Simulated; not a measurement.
SiO₂ (rutile), relaxed with PBE (plane waves, PAW): a = 4.236 Å, b = 4.236 Å, c = 2.690 Å, α = 90.00°, β = 90.00°, γ = 90.00°.

gap (eV): 5.04
ΔH_f (eV/atom): -2.57
B₀ by P(V) fit (GPa): 251
electron conductivity mass (mₑ): 0.42

Q: The same phase is relaxed and computed with r²SCAN in the same code. What are the cell and these values now?

A: a = 4.1853 Å, b = 4.1853 Å, c = 2.6688 Å, α = 90.00°, β = 90.00°, γ = 90.00°.

- gap (eV) = 6.51
- ΔH_f (eV/atom) = -2.85
- B₀ by P(V) fit (GPa) = 296
- electron conductivity mass (mₑ) = 0.44

Not the usual ambient phase: SiO2, rutile. All cells were relaxed under the symmetry of their starts (and spin orders); stability against distortions was not tested throughout.

Potentials: the later of the program's two PAW sets.

The program is a plane-wave DFT code.

Formation energies count from the lowest solids of the elements computed at the same level, not from gases.
